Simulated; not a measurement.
**Data sheet: Ag (DFT)**

Ag:
```xyz
2
Lattice="2.8684 0.0000 0.0000 -1.4342 2.4841 0.0000 0.0000 0.0000 4.6856" Properties=species:S:1:pos:R:3 pbc="T T T"
Ag     0.0000     1.6561     1.1714
Ag     1.4342     0.8280     3.5142
```

Space group P6_3/mmc (No. 194), hcp (Mg type); conventional cell a = b = 2.8684 Å, c = 4.6856 Å, α = β = 90.00°, γ = 120.00°.

Method: the unnamed program at the PBEsol level (PAW). The cell and atoms are relaxed at this level. Other levels are named where they apply.

### Cell and energy

```json
{
 "volume_per_atom": "16.69 Å³",
 "density": "10.73 g/cm³"
}
```

### Electronic structure

```json
{
 "electronic_character": "metallic (no gap)",
 "Density of states at the Fermi level": "0.29 states/eV per atom (mean over ±0.08 eV)",
 "Gap with spin–orbit coupling": "none (metallic)"
}
```

### Mechanics

```json
{
  "Bulk modulus (Birch–Murnaghan fit)": "118 GPa",
  "Pressure derivative B′": "5.7",
  "Elastic constants (relaxed ions, GPa)": "C11 = 166, C12 = 103, C13 = 81.9, C33 = 196, C44 = 31.8",
  "mechanical_stability": "stable (all eigenvalues of C positive)",
  "hill_bulk_and_shear_moduli": "118 and 35.4 GPa",
  "Young's modulus": "96.5 GPa",
  "Poisson's ratio": "0.36",
  "debye_temperature_from_the_elastic_constants": "238 K"
}
```

### Phonons

```json
{
 "highest_zone_centre_frequency": "5.33 THz",
 "zone_centre_stability": "no imaginary mode at Γ"
}
```

The workflow started from a Materials Project entry (that database holds measured and hypothetical structures alike); the Crystallography Open Database files this formula in space group No. 194, but the cells were not matched. It is not the phase usual at ambient conditions (space group No. 225). The PBEsol relaxation kept the symmetry of its start. The run is not spin-polarised. As this level gives no gap, shear constants depend on the k-mesh and smearing (Fermi–Dirac, 0.1 eV here). As this level gives no gap, phonon frequencies hold no LO–TO term and depend on the k-mesh and smearing (Fermi–Dirac, 0.1 eV here). Axis ratios of metals converge slowly with the k-mesh, so a and c are less sure than the volume. On the denser mesh and wider smearing of the elastic run this cell carries a stress of 0.5 GPa. Scalar-relativistic: spin–orbit coupling is off unless named, which matters more the heavier the elements.

Potentials: the earlier of the program's two PAW sets. The files were generated under PBE; for other functionals the program regenerates the frozen cores, and for LDA and PBEsol the local potential too.
